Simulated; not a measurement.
Cr started on a Ta site in cubic perovskite KTaO3, 40 atoms, charge −1

Level of theory: DFT, PBEsol, PAW, plane waves.

Command:

```sh
dft run in.yaml --threads 2 --pin off --max-ram 30400MiB --runs-dir r --events-out ev --progress --plain --backend cuda --devices 0, --max-vram 18GiB
```

The input less its lattice and atoms:

```yaml
crystal:
  symmetry: { detect: false }
kpoints:
  mp_grid: { grid: [1, 1, 1], shift: [0.25, 0.25, 0.25] }
hamiltonian:
  xc: pbesol
total_charge: -1
scf:
  occupations: { method: fermi_dirac, width: 0.01 }
relax:
  f_tol: 0.03
  max_steps: 80
  escape_saddle: false
  adjacent_minimum: "off"
output:
  forces: true
  eigenvalues: true
  populations: true
  charged_corrections: { epsilon: 200 }
```

Start:

```
K Cr Ta O
1.0
     7.97088    0.00000    0.00000
     0.00000    7.97088    0.00000
     0.00000    0.00000    7.97088
K Cr Ta O
8 1 7 24
Direct
  0.99910 0.00181 0.99703
  0.99959 0.99757 0.50372
  0.00244 0.49734 0.99471
  0.00130 0.49841 0.50020
  0.49692 0.99998 0.99894
  0.49787 0.99786 0.49740
  0.50101 0.50198 0.99733
  0.49840 0.49598 0.49452
  0.24943 0.24823 0.24971
  0.25109 0.25234 0.75217
  0.25326 0.74501 0.25215
  0.24903 0.75440 0.75132
  0.75004 0.25099 0.24872
  0.75376 0.25171 0.74712
  0.75118 0.74706 0.25052
  0.75061 0.74940 0.75119
  0.24755 0.25036 0.00109
  0.24683 0.24856 0.49913
  0.24784 0.74899 0.99720
  0.25453 0.75161 0.50169
  0.74801 0.24581 0.00046
  0.75044 0.25262 0.49828
  0.74911 0.74884 0.00429
  0.75103 0.75253 0.50204
  0.99594 0.25192 0.24818
  0.00133 0.24998 0.74727
  0.99688 0.74812 0.24816
  0.99935 0.74558 0.74857
  0.50011 0.24989 0.25404
  0.49972 0.25185 0.75001
  0.49753 0.75140 0.25005
  0.49813 0.75030 0.75219
  0.25447 0.00203 0.25333
  0.25139 0.99681 0.74613
  0.24988 0.50024 0.24588
  0.24778 0.50345 0.74791
  0.74859 0.00219 0.25318
  0.74675 0.00074 0.74523
  0.74998 0.49910 0.25306
  0.75154 0.49271 0.75025
```

Steps:

```
 step  energy less the first (eV)  largest force component (eV/Å)
start                       0.000                           1.590
    1                      -0.263                           0.508
    2                      -0.397                           0.219
    3                      -0.454                           0.219
    4                      -0.461                           0.190
    5                      -0.485                           0.357
    6                      -0.499                           0.051
    7                      -0.499                           0.051
    8                      -0.500                           0.073
    9                      -0.500                           0.056
   10                      -0.501                           0.053
   11                      -0.501                           0.032
   12                      -0.501                           0.016
```

A structure on the way, about -0.50 eV from the start:

```
K Cr Ta O
1.0
     7.97088    0.00000    0.00000
     0.00000    7.97088    0.00000
     0.00000    0.00000    7.97088
K Cr Ta O
8 1 7 24
Direct
  0.00604 0.00459 0.00586
  0.00544 0.00398 0.49534
  0.00585 0.49355 0.00566
  0.00586 0.49382 0.49504
  0.49565 0.00394 0.00522
  0.49661 0.00278 0.49634
  0.49533 0.49382 0.00566
  0.49553 0.49420 0.49525
  0.26229 0.23741 0.26228
  0.25046 0.25026 0.75786
  0.24913 0.74170 0.24867
  0.25071 0.75086 0.74805
  0.75781 0.25027 0.25010
  0.74993 0.24896 0.74957
  0.74852 0.75087 0.25046
  0.75083 0.74883 0.75057
  0.25026 0.24901 0.99548
  0.24976 0.24844 0.49023
  0.24947 0.75177 0.99832
  0.24948 0.75208 0.49964
  0.74684 0.24985 0.99802
  0.74694 0.25046 0.49932
  0.74953 0.75016 0.99930
  0.74940 0.74967 0.49962
  0.99551 0.24899 0.25004
  0.99811 0.24987 0.74698
  0.99833 0.75174 0.24957
  0.99938 0.75018 0.74942
  0.49045 0.24838 0.24990
  0.49937 0.25050 0.74676
  0.49966 0.75210 0.24938
  0.49971 0.74969 0.74943
  0.25014 0.00859 0.25019
  0.24931 0.99973 0.74730
  0.25056 0.50352 0.25044
  0.24872 0.50089 0.74692
  0.74728 0.99970 0.24918
  0.74905 0.99967 0.74893
  0.74688 0.50090 0.24860
  0.74965 0.49998 0.74953
```

End:

```xyz
40
Lattice="7.9709 0.0000 0.0000 0.0000 7.9709 0.0000 0.0000 0.0000 7.9709" Properties=species:S:1:pos:R:3 pbc="T T T"
K     0.0493    0.0343    0.0482
K     0.0448    0.0301    3.9465
K     0.0486    3.9421    0.0477
K     0.0487    3.9432    3.9436
K     3.9474    0.0299    0.0436
K     3.9537    0.0229    3.9528
K     3.9447    3.9434    0.0476
K     3.9464    3.9454    3.9454
Cr    2.0991    1.9118    2.0976
Ta    1.9920    1.9968    6.0480
Ta    1.9821    5.9315    1.9815
Ta    1.9975    5.9866    5.9615
Ta    6.0502    1.9970    1.9909
Ta    5.9735    1.9885    5.9724
Ta    5.9621    5.9866    1.9960
Ta    5.9840    5.9726    5.9826
O     1.9907    1.9822    7.9369
O     1.9880    1.9812    3.9005
O     1.9894    5.9893    7.9569
O     1.9891    5.9893    3.9884
O     5.9510    1.9910    7.9549
O     5.9500    1.9916    3.9773
O     5.9754    5.9753    7.9641
O     5.9751    5.9750    3.9825
O     7.9383    1.9823    1.9897
O     7.9558    1.9910    5.9498
O     7.9578    5.9895    1.9882
O     7.9650    5.9751    5.9745
O     3.9012    1.9814    1.9865
O     3.9785    1.9915    5.9490
O     3.9896    5.9893    1.9881
O     3.9837    5.9750    5.9739
O     2.0017    0.0468    2.0007
O     1.9846    7.9673    5.9569
O     2.0014    4.0125    2.0003
O     1.9841    3.9876    5.9576
O     5.9579    7.9674    1.9837
O     5.9723    7.9677    5.9713
O     5.9586    3.9878    1.9832
O     5.9730    3.9831    5.9721
```

The run converged.

Time: 46 s of wall time on one NVIDIA H100 with 2 processor threads, on a host shared with other runs; peak host memory 1.3 GiB.

Q: How much energy did the relaxation gain, and which atom moved most?

A: 0.50 eV in 12 steps, from a start with small random displacements (the gain also holds any tilting of the ideal host); atom 9 (Cr) moved 0.17 Å, the median atom 0.04 Å (drift of the whole cell removed).

The run had no spin, and a state with a moment may lie lower. The one k point has no symmetry partners, which can distort the end along one axis.
